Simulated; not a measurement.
A starting guess for ZnO:

```xyz
4
Lattice="3.0746 0.0000 0.0000 -1.5373 2.6627 0.0000 0.0000 0.0000 4.2852" Properties=species:S:1:pos:R:3 pbc="T T T"
Zn     0.0000     0.0000     0.0000
Zn     0.0000     0.0000     2.1426
O      0.0000     1.7751     1.0713
O      1.5373     0.8876     3.2139
```

Q: What pressure does PBEsol (plane waves, PAW) find here?

A: 34.3 GPa.

Q: Cell and atoms are relaxed under the start's symmetry. What changes?

A: The volume grows by 12.0 % and the energy changes by -355 meV/atom; space group P6_3/mmc. Structure at the end of this first relaxation, on a coarse k-mesh:
```xyz
4
Lattice="2.9778 0.0000 0.0000 -1.4889 2.5788 0.0000 0.0000 0.0000 5.1186" Properties=species:S:1:pos:R:3 pbc="T T T"
Zn     0.0000     0.0000     0.0000
Zn     0.0000     0.0000     2.5593
O      0.0000     1.7192     1.2797
O      1.4889     0.8596     3.8390
```

The start of the workflow was typed in or built on a structure type; the Crystallography Open Database copy checked does not list it. It is not the phase usual at ambient conditions (space group No. 186). The PBEsol relaxation kept the symmetry of its start; whether a distortion lowers the energy is not shown.

Potentials: the earlier of the program's two PAW sets. The files were generated under PBE; for other functionals the program regenerates the frozen cores, and for LDA and PBEsol the local potential too.
